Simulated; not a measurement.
## From formation energies to a reaction energy: ZnCdO

The calculation used an electronic-structure code, DFT PBE, scalar-relativistic, plane waves, PAW. Settings: cutoff 420 eV, Γ-centred meshes spaced at most about 0.3 Å⁻¹, and about 0.25 Å⁻¹ or finer for metals (2π included), Gaussian smearing. No spin polarisation.

Energies over the elements count from the elements' standard structures at the same level (O₂ as a molecule), with no fitted energy shifts.

Temperature and zero-point effects are left out.

A trial structure of ZnCdO (reached from: RbMnSb type (P4/nmm); relaxed: space group P4/nmm (No. 129), a = 3.398 Å, c = 7.875 Å) has a formation energy of -0.435 eV/atom. At its composition the lowest mixture among the elements and 6 reference phases computed alike (others may be missing) consists of these:

```json
{"phase": "Cd (solid)", "source": "element", "ΔE_f (eV/atom)": "-0.006"}
{"phase": "ZnO (P6_3mc)", "source": "Materials Project", "ΔE_f (eV/atom)": "-1.424"}
```

The lowest database cell of Cd (-0.006) lies slightly below the reference, hence the non-zero entry.

Question: Write the balanced decomposition and find its energy per atom, per formula unit and per mole of formula units.

Answer: Balancing Zn, Cd and O gives ZnCdO → Cd + ZnO. The left side holds 3 atoms, and the products take 1/3 (Cd) and 2/3 (ZnO) of them. The mixture therefore lies at 1/3 × (-0.006) + 2/3 × (-1.424) = -0.951 eV/atom. The reaction energy is -0.951 − (-0.435) = -0.516 eV/atom. Times 3 atoms that is -1.548 eV per ZnCdO, and times 96.485 it is -149 kJ per mole of ZnCdO. Decomposition is downhill, so the trial structure is unstable against this mixture.
